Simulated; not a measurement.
CrI3:
```xyz
8
Lattice="3.4089 1.9681 6.4928 -3.4089 1.9681 6.4928 0.0000 -3.9363 6.4928" Properties=species:S:1:pos:R:3 pbc="T T T"
Cr     0.0000     0.0000     6.5030
Cr     0.0000     0.0000    12.9754
I     -2.2280    -0.0956     8.0472
I      1.1968    -1.8817     8.0472
I      1.0312     1.9773     8.0472
I      2.2280     0.0956    11.4312
I     -1.1968     1.8817    11.4312
I     -1.0312    -1.9773    11.4312
```
Starting moments (μB, in the order of the atoms Cr Cr I I I I I I): 3.2 3.2 -0.1 -0.1 -0.1 -0.1 -0.1 -0.1.

Relaxed with PBE+D3(BJ). Special points in fractions of this cell's reciprocal vectors: Γ (0.000, 0.000, 0.000); T (0.500, 0.500, 0.500); H2 (0.772, 0.228, 0.500); H0 (0.500, -0.228, 0.228); L (0.500, 0.000, 0.000); S0 (0.364, -0.364, 0.000); S2 (0.636, 0.000, 0.364); F (0.500, 0.000, 0.500).

Task: List the band energies nearest the valence-band maximum at these points for plane-wave PAW PBE+D3(BJ).

Result: In eV from the valence-band maximum; about four levels below and three above (degenerate sets whole), none deeper than 8.9 eV; points with the same levels are listed once.

```tsv
k	below	above
Γ ↑	-0.43 -0.43 -0.12 -0.05 -0.05	1.37 1.37 1.62 1.62
T ↑	-0.63 -0.63 -0.58 -0.17 -0.17	1.08 1.08 1.68 1.68
H2 ↑	-0.52 -0.46 -0.21 -0.10	1.22 1.27 1.53
L ↑	-0.58 -0.52 -0.17 -0.01	1.23 1.36 1.43
S0 ↑	-0.49 -0.37 -0.28 -0.08	1.18 1.40 1.49
F ↑	-0.60 -0.40 -0.24 -0.15	1.14 1.25 1.46
Γ ↓	-0.71 -0.71 -0.17 -0.17 -0.17	1.88 1.88 1.92
T ↓	-0.92 -0.92 -0.33 -0.33	1.88 1.88 1.91
H2 ↓	-1.08 -1.03 -0.78 -0.73	1.76 1.80 1.93
L ↓	-1.21 -0.81 -0.76 -0.45	1.66 1.73 2.09
S0 ↓	-1.10 -0.96 -0.78 -0.66	1.73 1.82 1.90
F ↓	-1.36 -0.93 -0.90 -0.47	1.74 1.77 2.01
```

Space group R-3. The PBE+D3(BJ) relaxation kept the symmetry of its start. Magnetic state: ferromagnetic, chosen from 2 collinear starts compared on coarse meshes (ties went to the first, and starts can fall back to one state), not a proven ground state. The volume moved by 16 % from the start of the relaxation. No Hubbard U is applied. Scalar-relativistic: spin–orbit coupling is off unless named, which matters more the heavier the elements.

Potentials: the later of the program's two PAW sets.
